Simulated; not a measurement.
Ge$_{3}$H:
```yaml
crystal:
  lattice:
    - [4.06820, 0.00000, 0.00000]
    - [-2.03410, 3.52317, 0.00000]
    - [0.00000, 0.00000, 47.00000]
  atoms:
    - { symbol: Ge, position: [0.00000, 0.00000, 0.42166] }
    - { symbol: Ge, position: [0.33333, 0.66667, 0.43843] }
    - { symbol: Ge, position: [0.33333, 0.66667, 0.49117] }
    - { symbol: Ge, position: [0.66667, 0.33333, 0.50883] }
    - { symbol: Ge, position: [0.66667, 0.33333, 0.56157] }
    - { symbol: Ge, position: [0.00000, 0.00000, 0.57834] }
    - { symbol: H, position: [0.00000, 0.00000, 0.38849] }
    - { symbol: H, position: [0.00000, 0.00000, 0.61151] }
```
The layer is periodic in x and y and isolated along z.

In-plane strain on the PBE-relaxed layer, atoms relaxed; PBE (plane waves, PAW). Strained cells keep their symmetry and size, so buckling under compression is not allowed; words on stability below refer to the unstrained layer.

```tsv
strain x / y (%)	ΔE (meV/atom)	tension xx (N/m)	tension yy (N/m)	thickness (Å)
-4 / -4	[?]	[?]	[?]	[?]
-2 / -2	[?]	[?]	[?]	[?]
-1 / 0	0.7	-1.33	-0.29	10.50
0 / 0	0.0	0.00	0.00	10.48
1 / 0	0.7	1.25	0.28	10.46
2 / 2	6.7	2.87	2.87	10.42
4 / 4	25.1	5.06	5.06	10.36
```

Question: Fill in the missing entries.

Answer: 
- -2 / -2, ΔE (meV/atom): 7.4
- -2 / -2, tension xx (N/m): -3.48
- -2 / -2, tension yy (N/m): -3.48
- -2 / -2, thickness (Å): 10.55
- -4 / -4, ΔE (meV/atom): 31.3
- -4 / -4, tension xx (N/m): -7.65
- -4 / -4, tension yy (N/m): -7.65
- -4 / -4, thickness (Å): 10.63

Space group P-3m1 (diamond (111) sheet of 3 bilayers). The layer was typed in or built on a layer type; whether it exists free-standing was not checked. Symmetry was held in the PBE relaxation; its stability against distortions is not shown here.

Potentials: the later of the program's two PAW sets.
